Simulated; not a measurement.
## An added Sn started as a split pair with a P atom in chalcopyrite ZnSnP2, 65 atoms, charge +1

The calculation used an electronic-structure code, DFT, r2SCAN, PAW, plane waves.

Input file:

```yaml
crystal:
  lattice:
    - [11.243826, -0.000237, -0.000050]
    - [-0.000237, 11.243826, -0.000050]
    - [-0.000050, -0.000050, 11.280960]
  atoms:
    - { symbol: Zn, position: [0.997582, 0.001600, 0.001953] }
    - { symbol: Zn, position: [0.996875, 0.497186, 0.995455] }
    - { symbol: Zn, position: [0.497518, 0.999473, 0.997836] }
    - { symbol: Zn, position: [0.492282, 0.502820, 0.000968] }
    - { symbol: Zn, position: [0.997124, 0.253707, 0.246124] }
    - { symbol: Zn, position: [0.001644, 0.755281, 0.243245] }
    - { symbol: Zn, position: [0.497868, 0.252349, 0.250042] }
    - { symbol: Zn, position: [0.495910, 0.749525, 0.244410] }
    - { symbol: Zn, position: [0.253375, 0.996581, 0.752939] }
    - { symbol: Zn, position: [0.248110, 0.497331, 0.748698] }
    - { symbol: Zn, position: [0.747159, 0.002757, 0.747853] }
    - { symbol: Zn, position: [0.769409, 0.453775, 0.787626], spin: 0.167 }
    - { symbol: Zn, position: [0.245605, 0.247784, 0.495347] }
    - { symbol: Zn, position: [0.247238, 0.752450, 0.495516] }
    - { symbol: Zn, position: [0.746915, 0.251958, 0.498840] }
    - { symbol: Zn, position: [0.779892, 0.792825, 0.461265], spin: 0.167 }
    - { symbol: Sn, position: [0.008562, 0.012957, 0.496642] }
    - { symbol: Sn, position: [0.000806, 0.503188, 0.503141] }
    - { symbol: Sn, position: [0.497669, 0.005037, 0.501445] }
    - { symbol: Sn, position: [0.488667, 0.497707, 0.495793], spin: 0.167 }
    - { symbol: Sn, position: [0.250347, 0.002241, 0.247745] }
    - { symbol: Sn, position: [0.245492, 0.500064, 0.250000] }
    - { symbol: Sn, position: [0.748066, 0.002840, 0.251470] }
    - { symbol: Sn, position: [0.746911, 0.502057, 0.246712] }
    - { symbol: Sn, position: [0.248271, 0.251511, 0.000291] }
    - { symbol: Sn, position: [0.243907, 0.747831, 0.004134] }
    - { symbol: Sn, position: [0.746659, 0.239591, 0.008257] }
    - { symbol: Sn, position: [0.746078, 0.753460, 0.999939] }
    - { symbol: Sn, position: [0.003928, 0.238845, 0.751272] }
    - { symbol: Sn, position: [0.007978, 0.759152, 0.746922] }
    - { symbol: Sn, position: [0.494448, 0.251102, 0.747074] }
    - { symbol: Sn, position: [0.487707, 0.754829, 0.756551], spin: 0.167 }
    - { symbol: Sn, position: [0.778827, 0.628713, 0.625329], spin: 0.167 }
    - { symbol: P, position: [0.110910, 0.126512, 0.124421] }
    - { symbol: P, position: [0.105630, 0.622192, 0.123989] }
    - { symbol: P, position: [0.606284, 0.120351, 0.128955] }
    - { symbol: P, position: [0.609584, 0.625486, 0.121554] }
    - { symbol: P, position: [0.147574, 0.123140, 0.628282] }
    - { symbol: P, position: [0.140345, 0.627660, 0.624806] }
    - { symbol: P, position: [0.635582, 0.128548, 0.625232] }
    - { symbol: P, position: [0.576269, 0.563194, 0.689573], spin: 0.167 }
    - { symbol: P, position: [0.383831, 0.376416, 0.126351] }
    - { symbol: P, position: [0.383947, 0.875771, 0.122230] }
    - { symbol: P, position: [0.882537, 0.376250, 0.121824] }
    - { symbol: P, position: [0.883449, 0.877794, 0.124924] }
    - { symbol: P, position: [0.373574, 0.138887, 0.373575] }
    - { symbol: P, position: [0.371686, 0.640226, 0.371443] }
    - { symbol: P, position: [0.873861, 0.142483, 0.373495] }
    - { symbol: P, position: [0.880710, 0.637293, 0.365111] }
    - { symbol: P, position: [0.120344, 0.363167, 0.374278] }
    - { symbol: P, position: [0.123050, 0.866611, 0.371238] }
    - { symbol: P, position: [0.622908, 0.366200, 0.374264] }
    - { symbol: P, position: [0.615795, 0.866274, 0.370497] }
    - { symbol: P, position: [0.373420, 0.114170, 0.875215] }
    - { symbol: P, position: [0.365287, 0.613484, 0.877635] }
    - { symbol: P, position: [0.871530, 0.108779, 0.876841] }
    - { symbol: P, position: [0.873438, 0.620850, 0.869860] }
    - { symbol: P, position: [0.353225, 0.370111, 0.619732] }
    - { symbol: P, position: [0.359928, 0.875876, 0.620890] }
    - { symbol: P, position: [0.868050, 0.366532, 0.626624] }
    - { symbol: P, position: [0.870616, 0.889723, 0.620355] }
    - { symbol: P, position: [0.122401, 0.384988, 0.872977] }
    - { symbol: P, position: [0.125956, 0.891061, 0.880303] }
    - { symbol: P, position: [0.616205, 0.374335, 0.890025] }
    - { symbol: P, position: [0.623644, 0.888947, 0.872430] }
  symmetry: { detect: false }
kpoints:
  mp_grid: { grid: [1, 1, 1], shift: [0.25, 0.25, 0.25] }
hamiltonian:
  xc: r2scan
total_charge: 1
magnetization:
  spin_polarized: true
scf:
  occupations: { method: fermi_dirac, width: 0.01 }
output:
  forces: true
  eigenvalues: true
  populations: true
  charged_corrections: { epsilon: 10 }
  eigenstates: { kpoints: [[0.25, 0.25, 0.25]], e_range: [-6.0, 6.0], localisation: true }
  write_density: true
  write_potential: true
  elf: true
  volumetric_format: npy
```

Started with:

```sh
dft run in.yaml --threads 4 --pin off --max-ram 38950MiB --runs-dir r --events-out ev --progress --plain --backend cuda --devices 0, --max-vram 37GiB
```

Output (machine lines and repeated set-up lines are left out; […] marks rows cut from tables):

```
Pseudopotentials: kind: paw
Functional definition: r2SCAN
  parameter k0 = 0.174
  parameter k1 = 0.065
  parameter a1 = 4.9479
  exchange = r2scan_x(k0 = k0, k1 = k1, a1 = a1)
  correlation = r2scan_c
Crystal: 65 atoms, lattice volume = 1426.180 Å³
Basis set: ecut = 500 eV, 36225 PW (Γ), exchange–correlation on 360×360×360 points (64 copies of the dense FFT grid, shifted against one another)
Bands: 361, of which v1, the nominal top of the filled ones, is band 295 counted from 1 (294 counted from 0)
Symmetry: 1 space group operations
k-points: 1
Non-local potential: Zn, projectors of the file, l = 0: 2, l = 1: 2, l = 2: 3, l = 3: 1
Non-local potential: Sn, projectors of the file, l = 0: 2, l = 1: 2, l = 2: 2, l = 3: 2
Non-local potential: P, projectors of the file, l = 0: 2, l = 1: 2, l = 2: 2
PAW form: soft (Blöchl's): semilocal exchange-correlation on the pseudo side does not see the compensation charge
PAW frozen core: Zn, regenerated for the run's functional (the file was generated under x = pbe(κ = 0.804, μ = 0.2195149727645171), c = pbe(β = 0.06672455060314922))
PAW frozen core: Sn, regenerated for the run's functional (the file was generated under x = pbe(κ = 0.804, μ = 0.2195149727645171), c = pbe(β = 0.06672455060314922))
PAW frozen core: P, regenerated for the run's functional (the file was generated under x = pbe(κ = 0.804, μ = 0.2195149727645171), c = pbe(β = 0.06672455060314922))
PAW one-centre angular grid: Zn, 590 points (default); XC on 261 of its mesh's 2673 points in the sphere
PAW one-centre angular grid: Sn, 590 points (default); XC on 249 of its mesh's 2787 points in the sphere
PAW one-centre angular grid: P, 302 points (default); XC on 160 Gauss nodes
Initial density: superposition of atomic densities (chi_scale 0.1, normalization cell)
Starting moments: Σ|m| = 1.002 μB on 6 of 65 sites
Initial wavefunctions: pseudopotential atomic-orbital guess
Functional: x = r2scan, c = r2scan; τ floored in thin density (d = 2e-4 eV/Å³)
SCF iter   1: F=—  HF=-180186.435497 eV  |F-HF|=—  |Δ(HF+E_count)|=         —  Δρ=2.07e-2 (↑2.07e-2 ↓2.05e-2)  dr2=3.14e1  dr2_τ=1.30e-1  dr2_m=1.46e-1  M=0.690 μB ∫|m|=0.721 μB  β_m=0.30  ethr=3.10e-3  ⟨swp⟩=9.0  Hψ=3562  notcnv=0  defer=2
preconditioner: auto → Resta (q_TF=auto, 2.354 Å⁻¹)  ε∞=4.0  [insulator: Δε(μ)=0.034 eV  Ē_g=13.810 eV  σ=0.010 eV  W_gap=0.69  n_scr=304 (ndim 8)  ℏωp=23.9 eV  f_vac=0.000  D(μ)=26.21/eV (n_scr^D=146)  ε∞_Penn≈4.0]
spin=Collinear: Resta preconditioning applied to the charge; magnetization (m = ρ↑ − ρ↓) channel mixes plain (no charge-response kernel on spin).
SCF iter   2: F=—  HF=-180182.941331 eV  |F-HF|=—  |Δ(HF+E_count)|=    3.49e0  Δρ=1.49e-2 (↑1.48e-2 ↓1.49e-2)  dr2=1.44e1  dr2_τ=1.18e-2  dr2_m=7.85e-2  M=0.977 μB ∫|m|=1.014 μB  β_m=0.30  ethr=3.10e-3  ⟨swp⟩=2.0  Hψ=842  notcnv=0  defer=122  κ⁻¹=1.0e0(r=1)
SCF iter   3: F=—  HF=-180181.521331 eV  |F-HF|=—  |Δ(HF+E_count)|=    1.42e0  Δρ=5.81e-3 (↑5.45e-3 ↓5.81e-3)  dr2=1.27e0  dr2_τ=1.26e-2  dr2_m=4.24e-2  M=0.999 μB ∫|m|=1.054 μB  β_m=0.30  ethr=2.45e-3  ⟨swp⟩=6.0  Hψ=1047  notcnv=0  defer=122  κ⁻¹=1.4e-2(r=2)
SCF iter   4: F=—  HF=-180181.717156 eV  |F-HF|=—  |Δ(HF+E_count)|=   1.96e-1  Δρ=2.91e-3 (↑2.84e-3 ↓2.91e-3)  dr2=3.45e-1  dr2_τ=1.10e-3  dr2_m=2.28e-2  M=1.000 μB ∫|m|=1.076 μB  β_m=0.30  ethr=2.16e-4  ⟨swp⟩=4.0  Hψ=1134  notcnv=0  defer=121  κ⁻¹=4.9e-3(r=3)
SCF iter   5: F=—  HF=-180181.790133 eV  |F-HF|=—  |Δ(HF+E_count)|=   7.30e-2  Δρ=1.33e-3 (↑1.26e-3 ↓1.33e-3)  dr2=4.48e-2  dr2_τ=1.45e-4  dr2_m=1.24e-2  M=1.000 μB ∫|m|=1.096 μB  β_m=0.30  ethr=5.85e-5  ⟨swp⟩=5.0  Hψ=1216  notcnv=0  defer=121  κ⁻¹=1.8e-4(r=4)
SCF iter   6: F=—  HF=-180181.807082 eV  |F-HF|=—  |Δ(HF+E_count)|=   1.69e-2  Δρ=8.72e-4 (↑8.72e-4 ↓7.64e-4)  dr2=1.26e-2  dr2_τ=1.97e-4  dr2_m=6.72e-3  M=1.000 μB ∫|m|=1.114 μB  β_m=0.30  ethr=7.61e-6  ⟨swp⟩=4.0  Hψ=1050  notcnv=0  defer=121  κ⁻¹=7.7e-5(r=5)
SCF iter   7: F=—  HF=-180181.809892 eV  |F-HF|=—  |Δ(HF+E_count)|=   2.81e-3  Δρ=5.84e-4 (↑5.84e-4 ↓5.69e-4)  dr2=2.15e-3  dr2_τ=2.57e-5  dr2_m=3.72e-3  M=1.000 μB ∫|m|=1.131 μB  β_m=1.20  ethr=2.14e-6  ⟨swp⟩=3.5  Hψ=1397  notcnv=0  defer=121
Mixer restart at iter 7: flushing history
spin-set hold released at iteration 7 (site moments contracting): the magnetisation degrees of freedom join the quasi-Newton model from the next iteration; the mixer history was flushed
SCF iter   8: F=—  HF=-180181.811271 eV  |F-HF|=—  |Δ(HF+E_count)|=   1.38e-3  Δρ=2.03e-4 (↑2.03e-4 ↓1.96e-4)  dr2=1.39e-3  dr2_τ=1.05e-5  dr2_m=1.37e-4  M=1.000 μB ∫|m|=1.192 μB  β_m=1.20  ethr=3.65e-7  ⟨swp⟩=3.0  Hψ=1425  notcnv=0  defer=121  κ⁻¹=1.0e0(r=1)
SCF iter   9: F=—  HF=-180181.812677 eV  |F-HF|=—  |Δ(HF+E_count)|=   1.41e-3  Δρ=1.40e-4 (↑1.40e-4 ↓1.35e-4)  dr2=8.52e-4  dr2_τ=4.35e-6  dr2_m=1.07e-5  M=1.000 μB ∫|m|=1.208 μB  β_m=1.20  ethr=2.37e-7  ⟨swp⟩=2.5  Hψ=1032  notcnv=0  defer=121  κ⁻¹=4.1e-2(r=2)
SCF iter  10: F=—  HF=-180181.815295 eV  |F-HF|=—  |Δ(HF+E_count)|=   2.62e-3  Δρ=6.73e-5 (↑6.22e-5 ↓6.73e-5)  dr2=1.79e-4  dr2_τ=6.55e-7  dr2_m=8.01e-6  M=1.000 μB ∫|m|=1.223 μB  β_m=1.20  ethr=1.45e-7  ⟨swp⟩=2.5  Hψ=1032  notcnv=0  defer=121  κ⁻¹=1.0e-2(r=3)
SCF iter  11: F=—  HF=-180181.813501 eV  |F-HF|=—  |Δ(HF+E_count)|=   1.79e-3  Δρ=2.42e-5 (↑2.24e-5 ↓2.42e-5)  dr2=3.09e-5  dr2_τ=1.57e-7  dr2_m=5.62e-7  M=1.000 μB ∫|m|=1.217 μB  β_m=1.20  ethr=3.03e-8  ⟨swp⟩=3.0  Hψ=1036  notcnv=0  defer=121  κ⁻¹=2.3e-3(r=4)
SCF iter  12: F=—  HF=-180181.816360 eV  |F-HF|=—  |Δ(HF+E_count)|=   2.86e-3  Δρ=1.08e-5 (↑1.08e-5 ↓1.00e-5)  dr2=5.18e-6  dr2_τ=8.11e-8  dr2_m=9.88e-8  M=1.000 μB ∫|m|=1.214 μB  β_m=1.20  ethr=5.25e-9  ⟨swp⟩=2.0  Hψ=1149  notcnv=0  defer=121  κ⁻¹=5.5e-4(r=5)
SCF iter  13: F=—  HF=-180181.816363 eV  |F-HF|=—  |Δ(HF+E_count)|=   2.97e-6  Δρ=5.94e-6 (↑5.53e-6 ↓5.94e-6)  dr2=1.45e-6  dr2_τ=2.03e-8  dr2_m=3.00e-8  M=1.000 μB ∫|m|=1.214 μB  β_m=1.20  ethr=8.79e-10  ⟨swp⟩=3.0  Hψ=1027  notcnv=0  defer=121  κ⁻¹=1.5e-4(r=6)
SCF iter  14: F=—  HF=-180181.816365 eV  |F-HF|=—  |Δ(HF+E_count)|=   1.88e-6  Δρ=2.85e-6 (↑2.66e-6 ↓2.85e-6)  dr2=2.66e-7  dr2_τ=1.21e-9  dr2_m=6.51e-9  M=1.000 μB ∫|m|=1.215 μB  β_m=1.20  ethr=2.46e-10  ⟨swp⟩=3.0  Hψ=1039  notcnv=0  defer=121  κ⁻¹=2.5e-5(r=7)
SCF iter  15: F=—  HF=-180181.816366 eV  |F-HF|=—  |Δ(HF+E_count)|=   3.50e-7  Δρ=1.88e-6 (↑1.88e-6 ↓1.72e-6)  dr2=1.09e-7  dr2_τ=1.80e-10  dr2_m=1.00e-9  M=1.000 μB ∫|m|=1.215 μB  β_m=1.20  ethr=1.70e-11  ⟨swp⟩=20.0  Hψ=6681  notcnv=0  κ⁻¹=6.4e-6(r=8)
SCF iter  16: F=—  HF=-180181.816366 eV  |F-HF|=—  |Δ(HF+E_count)|=   7.83e-8  Δρ=8.08e-7 (↑7.69e-7 ↓8.08e-7)  dr2=2.39e-8  dr2_τ=5.41e-11  dr2_m=7.39e-10  M=1.000 μB ∫|m|=1.215 μB  β_m=1.20  ethr=1.70e-11  ⟨swp⟩=12.5  Hψ=5735  notcnv=0  κ⁻¹=2.0e-5(r=8)
SCF iter  17: F=-180181.816366 eV  HF=-180181.816366 eV  |F-HF|=1.98e-9  |Δ(HF+E_count)|=   7.33e-9  Δρ=2.32e-7 (↑2.29e-7 ↓2.32e-7)  dr2=3.07e-9  dr2_τ=1.16e-11  dr2_m=1.62e-10  M=1.000 μB ∫|m|=1.215 μB  ethr=4.05e-12  ⟨swp⟩=9.0  Hψ=4284  notcnv=0
SCF 1 converged in 17 iterations: F = -180181.816366 eV  dr2 = 3.07e-9
  greatest PAW one-centre occupation: 0.992 electrons in one spin orbital (limit 2), on the Sn atom at site 32 (counted from 0), in its partial waves of l = 2
this state was not tested for a lower state beside it, because the mixer in use, unlike msr1, does not test its closes by its own steps (another_mixer; see scf.mixing.algorithm and scf.lower_state_search)
NSCF: frozen V_eff on 1 k-points
SCF converged after 17 iterations
Magnetization: 1.0000 μB (295.0000 up, 294.0000 down)
Absolute magnetization: 1.2296 μB (∫|ρ↑−ρ↓|, with the PAW one-centre terms)
Spin contamination: 0.0059 ħ² per cell (⟨S²⟩ above its minimum at these occupations)
Per-site moments (μB) at R_I (Å): [(0.001131594351391103, 0.9632710841204353), (4.1042535490618486e-5, 0.9667527808317794), (0.00043788332509328424, 0.969483548825645), (0.0009387709690044959, 0.9667046486308083), (0.0002792164407490159, 0.969514776918012), (0.0010116598132417184, 0.960014560053021), (0.0009265644848328888, 0.9693841474402839), (0.0008241919588667381, 0.9673668834946311), (0.00245
Free energy (F): -180181.816366 eV
Harris-Foulkes:  -180181.816366 eV  (|F-HF|=1.98e-9)
Internal energy: -180181.816366 eV  (E = F + TS)
E sigma→0 (E₀):  -180181.816366 eV
Fermi energy:    8.618589 eV
--- Per-component energies (eV) ---
  E_band       = -1818.040201
  E_kinetic    = 7510.748375
  E_local      = -51476.778935  (includes V_loc(G=0)·N_el)
  E_nonlocal   = 10355.388494
  E_hartree    = 24621.640736
  E_xc         = -10215.468869
  E_vxc        = -4711.541627  (∫ρ·V_xc dr)
  E_paw        = -118733.160481  (= ΣΔE_a)
  E_vpaw       = -12991.806305  (= ΣTr[D̂ρ^β])
  E_aug_tail   = -0.000842  (compensation charges beyond the density's cutoff)
  E_vtau       = 252.673439  (kinetic-family band-sum trace: ∫τ·v_τ [+ j·A + Jᵃ·Aᵃ] dr)
  E_ewald      = -42250.856432
  E_core_change = 6.671588  (= ΣΔE_core)
  E_smearing   = -0.000000  (= −TS)
  E_closure    = -0.000000  (closes the sum)
  E_deformation_potential = 13.362722  (in the stress; not in F)
  Σ components = -180181.816366   (vs F -180181.816366, Δ=0.00e0)
--- Forces (eV/Å), atoms counted from 1 ---
  atom   1  Zn     0.00593378     0.00212485     0.00663610
  atom   2  Zn     0.01692690     0.01698499     0.02076940
  atom   3  Zn    -0.00283442     0.01280786     0.00975878
  atom   4  Zn     0.00181068     0.00280783     0.01274002
  atom   5  Zn     0.01008945     0.00848624     0.00622821
  atom   6  Zn     0.00841412    -0.01575718     0.00234152
  atom   7  Zn     0.00120648     0.00362948     0.00243044
  atom   8  Zn     0.00428518     0.00854928     0.00379979
  atom   9  Zn     0.00383245     0.00769691     0.01512135
  atom  10  Zn     0.00118574     0.00305812     0.00528629
  atom  11  Zn     0.01326610     0.00448418     0.00141120
  atom  12  Zn    -0.01012717    -0.00846329     0.00341600
  atom  13  Zn     0.00734698     0.02218881     0.01674088
  atom  14  Zn     0.00385178     0.01065522     0.00088034
  atom  15  Zn     0.01122796     0.00168260     0.00391175
  atom  16  Zn    -0.05423482    -0.06025282     0.08583862
  atom  17  Sn    -0.00601181    -0.02995572     0.03850412
  atom  18  Sn    -0.00428027    -0.00693583    -0.00211401
  atom  19  Sn     0.00638904    -0.01547771    -0.01336884
  atom  20  Sn    -0.02685282    -0.02717365     0.04854867
  atom  21  Sn    -0.00451026    -0.00414477     0.00110243
  atom  22  Sn    -0.01368707    -0.00387217    -0.00908658
  atom  23  Sn    -0.03051144     0.00274234    -0.01392819
  atom  24  Sn     0.01058833     0.01135256    -0.00325372
  atom  25  Sn     0.00082843    -0.00292790     0.00400910
  atom  26  Sn     0.00352500    -0.01057796     0.00164799
  atom  27  Sn    -0.03249822     0.01150198     0.00095010
  atom  28  Sn     0.01019479    -0.00514673     0.01453076
  atom  29  Sn     0.00653757     0.01340404    -0.00185280
  atom  30  Sn     0.01623094     0.01620824     0.01096679
  atom  31  Sn    -0.01312475    -0.01721413     0.02592296
  atom  32  Sn    -0.02072419    -0.03387663     0.00656242
  atom  33  Sn    -0.18069189     0.06215094    -0.05674401
  atom  34  P      0.12835490     0.00286562    -0.00128996
  atom  35  P      0.14668283     0.01318612    -0.00613463
  atom  36  P      0.16796609     0.00174172     0.00466933
  atom  37  P      0.12936703     0.00770703     0.00151472
  atom  38  P     -0.19589184     0.00256246    -0.04813691
  atom  39  P     -0.13461264     0.00210437    -0.00503242
  atom  40  P     -0.13971530    -0.00470899    -0.01282624
  atom  41  P      0.09035185     0.18541121    -0.24001024
  atom  42  P     -0.13514671     0.00381707     0.00349504
  atom  43  P     -0.13350171    -0.02079718     0.00366413
  atom  44  P     -0.13535523    -0.01431997     0.00323845
  atom  45  P     -0.12979992    -0.01053995    -0.00457930
  atom  46  P     -0.00489275    -0.13299300     0.00293875
  atom  47  P      0.00176632    -0.13374856     0.00447038
  atom  48  P     -0.00772619    -0.13875154    -0.00357836
  atom  49  P     -0.00905457    -0.10991475    -0.05500118
  atom  50  P     -0.00106333     0.12392544     0.00592396
  atom  51  P      0.00202834     0.12663271    -0.00105275
  atom  52  P      0.00963959     0.12893211     0.00613882
  atom  53  P      0.05508607     0.11201513     0.03998431
  atom  54  P      0.00174805     0.11870365    -0.00461966
  atom  55  P     -0.07074142     0.16923457     0.07380064
  atom  56  P      0.00821492     0.12846989    -0.00948765
  atom  57  P     -0.00836817     0.11329190     0.03742050
  atom  58  P      0.11016774    -0.02327820    -0.03164242
  atom  59  P      0.14670185    -0.02332766     0.01931134
  atom  60  P      0.14517005    -0.08394077     0.03959421
  atom  61  P      0.17440253     0.07109810    -0.04497577
  atom  62  P     -0.01242310    -0.13106603    -0.00245714
  atom  63  P     -0.01147781    -0.14562991    -0.03076165
  atom  64  P      0.08155849    -0.17222551     0.02476824
  atom  65  P     -0.01300004    -0.14721178    -0.01906709
  max |Σ_I F_I| component: 1.85e-5 eV/Å
--- Charged-cell corrections in eV (Makov–Payne, q = +1.000 e, ε = 10.000) ---
  F (periodic)     = -180181.816366  (uncorrected; the corrections below are reported, never added to it)
  E_corr1          = +0.181482  (monopole, q²α_M/2εL)
  F Makov-Payne    = -180181.634884  (F + E_corr1; no measured alignment; for a localised charge, not one spread in a band: unchecked)
--- Band table (eV) ---
  k-point 0 ↑: bands = ["-14.8804", "-14.8792", "-14.8546", "-14.8155", "-14.7971", "-14.7966", "-14.7940", "-14.7911", "-14.7879", "-14.7861", "-14.7755", "-14.7671", "-14.7603", "-14.7576", "-14.7561", "-14.7513", "-14.7444", "-14.7313", "-14.7280", "-14.7243", "-14.7186", "-14.7174", "-14.7147", "-14.7132", "-14.7099", "-14.7077", "-14.7031", "-14.7028", "-14.7015", "-14.6995", "-14.6979", "-14 …
  k-point 0 ↓: bands = ["-14.8798", "-14.8784", "-14.8540", "-14.8148", "-14.7963", "-14.7944", "-14.7926", "-14.7905", "-14.7874", "-14.7857", "-14.7726", "-14.7656", "-14.7597", "-14.7574", "-14.7559", "-14.7510", "-14.7443", "-14.7284", "-14.7265", "-14.7238", "-14.7175", "-14.7165", "-14.7141", "-14.7116", "-14.7091", "-14.7072", "-14.7026", "-14.7023", "-14.6997", "-14.6993", "-14.6976", "-14 …
--- Löwdin populations: 65 sites ---
  site symbol       q [e]    m [muB]
     0     Zn     10.7162     0.0004
     1     Zn     10.7293    -0.0003
     2     Zn     10.7188     0.0002
     3     Zn     10.7191     0.0000
     4     Zn     10.7203     0.0001
     5     Zn     10.7177     0.0002
     6     Zn     10.7197     0.0012
     7     Zn     10.7176     0.0013
     8     Zn     10.7134     0.0014
     9     Zn     10.7211     0.0000
    10     Zn     10.7179     0.0001
    11     Zn     10.7376     0.0044
    12     Zn     10.7087     0.0002
    13     Zn     10.7179     0.0000
    14     Zn     10.7201    -0.0002
    15     Zn     10.7346     0.0064
    16     Sn     13.4390     0.0264
    17     Sn     13.4203     0.0075
    18     Sn     13.4059     0.0005
    19     Sn     13.4213     0.0084
    20     Sn     13.4123     0.0012
    21     Sn     13.4136     0.0008
    22     Sn     13.4476     0.0088
    23     Sn     13.4091     0.0018
    24     Sn     13.4113    -0.0001
    25     Sn     13.4367    -0.0003
    26     Sn     13.4522     0.0079
    27     Sn     13.4100     0.0011
    28     Sn     13.4637     0.0724
    29     Sn     13.4112     0.0026
    30     Sn     13.4097     0.0028
    31     Sn     13.4320     0.0306
    32     Sn     14.0758     0.3987
    33      P      5.7563     0.0004
    34      P      5.7532     0.0024
    35      P      5.7435     0.0123
    36      P      5.7505     0.0015
    37      P      5.7620     0.0752
    38      P      5.7449     0.0090
    39      P      5.7578     0.0007
    40      P      5.4083     0.0143
    41      P      5.7638     0.0019
    42      P      5.7679     0.0006
    43      P      5.7629    -0.0010
    44      P      5.7612     0.0054
    45      P      5.7622    -0.0008
    46      P      5.7524    -0.0002
    47      P      5.7614     0.0043
    48      P      5.7241     0.0203
    49      P      5.7544     0.0078
    50      P      5.7606     0.0012
    51      P      5.7526     0.0002
    52      P      5.7574    -0.0024
    53      P      5.7552     0.0036
    54      P      5.7370     0.0233
    55      P      5.7604     0.0200
    56      P      5.6865     0.0139
    57      P      5.7430     0.0053
    58      P      5.7420     0.0088
    59      P      5.7100     0.0497
    60      P      5.7177     0.0222
    61      P      5.7692     0.0026
    62      P      5.7489     0.0009
    63      P      5.7200     0.0070
    64      P      5.7592     0.0033
  spilling = 0.008476 (of n_electrons = 589.000000)
```

Total energies depend on the potentials used, so only differences within one code and one set of settings carry meaning.

The atoms are those of an earlier PBEsol relaxation. One k point and one spin start were run, so the state needn't be the lowest, and an added charge can sit in a band of the host.

Time: 22 s of wall time on one NVIDIA H100 with 4 processor threads, on a host shared with other runs; peak host memory 3.9 GiB.
